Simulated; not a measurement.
A relaxed structure of Ru. These are PBEsol (plane waves to 420 eV, PAW, scalar-relativistic) values and carry that method's errors.

```
CELL_PARAMETERS angstrom
      2.69195     0.00000     0.00000
     -1.34597     2.33130     0.00000
      0.00000     0.00000     4.24598
ATOMIC_POSITIONS crystal
  Ru 0.66667 0.33333 0.25000
  Ru 0.33333 0.66667 0.75000
```

Problem. Find the space group and the Wyckoff positions (tolerance 0.01 Å).

Solution. Space group P6₃/mmc (No. 194); a = 2.692 Å, b = 2.692 Å, c = 4.246 Å, α = 90.00°, β = 90.00°, γ = 120.00°

```csv
atom,site,symmetry,x,y,z
Ru,2d,-6m2,0.6667,0.3333,0.2500
```

This is the hcp (Mg type).

Problem. Give the shortest distances between elements (the closest pairs, up to four, under 3.6 Å).

Solution. Ru–Ru 2.63 Å.

Volume per atom: 13.32 Å³
Band gap: no gap (metallic)
Density of states at the Fermi level: about 0.80 states/eV/atom (0.05 eV Fermi–Dirac broadening, 20×20×11 k-mesh)

No spin polarisation in the result.

It was reached from a disturbed copy of a R-3m (No. 166) cell, against which it lies -0.49 eV/atom.
